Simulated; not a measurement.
**What DFT gives for ThSi$_{2}$Pt$_{2}$**

```yaml
crystal:
  lattice:
    - [0.00000, 4.26053, 0.00000]
    - [4.26053, 0.00000, 0.00000]
    - [2.13027, 2.13027, -4.89845]
  atoms:
    - { symbol: Si, position: [0.37500, 0.37500, 0.25000] }
    - { symbol: Si, position: [0.62500, 0.62500, 0.75000] }
    - { symbol: Pt, position: [0.75000, 0.25000, 0.50000] }
    - { symbol: Pt, position: [0.25000, 0.75000, 0.50000] }
    - { symbol: Th, position: [0.00000, 0.00000, 0.00000] }
```

The numbers come from plane-wave PAW DFT: r2SCAN, no spin polarisation, 500 eV, 9×9×9 Γ-centred k points, fermi-dirac occupations (width 0.0424 eV). Nothing was relaxed.

(1) What is the formation energy?

(2) Which element gives electrons and which takes them?

(3) Which atom feels the largest force, and which way?

(4) Is the cell too large or too small?

(5) What happens at the Fermi level?

Origin: a database entry at a rescaled volume.

## Answers

(1) -1.07 eV an atom against the elements' usual phases (free molecules for gases, crystals otherwise, with no correction for O₂ or N₂), so it is bound against them; other compounds may still compete. Relaxing would lower it.

(2) Bader charges in e: Th +1.95, Si +0.41, Pt -1.39. In the mean Th gives up most and Pt takes most.

(3) The largest is on Si1 (and as large on other atoms): 0.74 eV/Å, components (0.00, 0.00, 0.74). It makes 0° with the line to a nearest neighbour, Si2 at 2.45 Å, pointing towards it.

(4) The pressure is 3.1 GPa (compression positive), so with the atoms held at these fractions the cell would first expand.

(5) It is a metal, with about 2.4 states/eV a cell as the mean within 0.25 eV of the Fermi level, mostly Pt d (30 %), Th d (23 %) and Si p (23 %).

Run time: the run behind this (5 atoms in its input) took 78 s on one thread (processor not recorded). Launch command: `dft run input.yaml --threads 1 --pin off --max-ram 2560MiB --backend cpu --events-out ev --progress --plain --runs-dir out`. The program was a development build.
